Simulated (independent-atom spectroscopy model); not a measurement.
Calculated: angle-resolved photoelectron peak ratio of a uniform film on a substrate, with effective attenuation lengths from TPP-2M inelastic mean free paths (nominal band gaps) corrected for elastic scattering by the single-scattering albedo, Dirac-Hartree-Slater cross sections, magic-angle geometry in the dipole approximation. Angles are from the surface normal. Film Be (1.84 g/cm³) on Al₂O₃ (3.95 g/cm³), photon energy 9251.7 eV, peaks Be 1s (film) and Al 1s (substrate).

Attenuation lengths: 15.2 nm for the film peak in the film, 13.1 nm for the substrate peak in the film and 12.7 nm in the substrate.

Question: The model is R = R∞·[1 − exp(−d/(L_f cos θ))]/exp(−d/(L_s cos θ)), with L_f and L_s the lengths of the film and substrate peaks in the film, and R∞ = 0.01844 the ratio of the two bulk signals. How thick is the film?

```csv
emission angle (°),film/substrate ratio
0,0.00629
10,0.00640
20,0.00678
30,0.00748
40,0.00871
45,0.00964
50,0.0109
55,0.0127
```

Answer: d = 4.3 nm. At normal emission 1 − exp(−d/L_f) = 0.246 and exp(−d/L_s) = 0.721, which gives R ≈ 0.00629.
